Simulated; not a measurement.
Crystals of one structure type (Cu3Au type) and one family of elements, relaxed and computed with plane-wave PAW PBEsol.

```tsv
crystal	K_Hill (GPa)	G_Hill (GPa)
TaCo3	273	?
VCo3	278	165
TaRh3	293	171
NbIr3	345	223
```

**Question.** Fit a straight line to ln G against ln K and predict the withheld value.

**Answer.** Least squares on the 3 shown rows: ln G = 1.45 × ln K + (-3.072), with a scatter of 2 %. For TaCo3 this gives 158. The run itself gave 148, further off than the scatter. But a line through three points says little about its own error, and TaCo3 lies just below their range of K, so the miss needn't mean that TaCo3 is a special case.

Standing as an ambient phase not checked: TaCo3, Cu3Au type; VCo3, Cu3Au type; TaRh3, Cu3Au type; NbIr3, Cu3Au type. Began spin-polarised and lost the moments: TaCo3, Cu3Au type. Perhaps ordered models of mixed-site phases: VCo3, Cu3Au type. All cells were relaxed under the symmetry of their starts (and spin orders); stability against distortions was not tested throughout. Rows with no word on spin ran without spin polarisation. Scalar-relativistic: spin–orbit coupling is off unless named, which matters more the heavier the elements.

Potentials: the later of the program's two PAW sets.
